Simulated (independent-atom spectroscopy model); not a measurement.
# X-ray reflectivity of Ga₂O₃ / SiC / InP

Calculated: specular X-ray reflectivity by Parratt recursion with Névot-Croce roughness and Henke factors; no beam divergence or background; θ is the grazing angle of incidence, not 2θ. Photon energy 8047.8 eV; layers from the top.

```tsv
layer	density (g/cm³)	thickness (nm)	roughness of its top (nm)
Ga₂O₃	5.74	40.6	0.79
SiC	3	6.91	0.58
InP	4.81	substrate	0.34
```

(θ (°), log₁₀ R): (0.070, 0.00), (0.090, -0.01), (0.110, -0.01), (0.130, -0.01), (0.150, -0.01), (0.170, -0.01), (0.190, -0.01), (0.210, -0.02), (0.230, -0.02), (0.250, -0.02), (0.270, -0.03), (0.290, -0.03), (0.310, -0.05), (0.330, -0.15), (0.350, -1.01), (0.370, -0.56), (0.390, -1.55), (0.410, -1.11), (0.430, -0.99), (0.450, -1.68), (0.470, -1.95), (0.490, -1.39), (0.510, -1.54), (0.530, -2.33), (0.550, -2.28), (0.570, -1.86), (0.590, -1.96), (0.610, -2.43), (0.630, -2.70), (0.650, -2.42), (0.670, -2.38), (0.690, -2.51), (0.710, -2.71), (0.730, -2.92), (0.750, -2.98), (0.770, -2.80), (0.790, -2.70), (0.810, -2.86), (0.830, -3.45), (0.850, -3.49), (0.870, -2.93), (0.890, -2.83), (0.910, -3.13), (0.930, -4.30), (0.950, -3.57), (0.970, -3.06), (0.990, -3.05), (1.010, -3.48), (1.030, -5.77), (1.050, -3.65), (1.070, -3.28), (1.090, -3.37), (1.110, -3.92), (1.130, -5.30), (1.150, -3.88), (1.170, -3.63), (1.190, -3.79), (1.210, -4.37), (1.230, -4.82), (1.250, -4.26)

The reflectivity stays below one half from 0.35° on. Away from its ends the grid shows 11 minima deeper than 0.02 in log₁₀ R, and log₁₀ R is -4.3 at 1.25°.
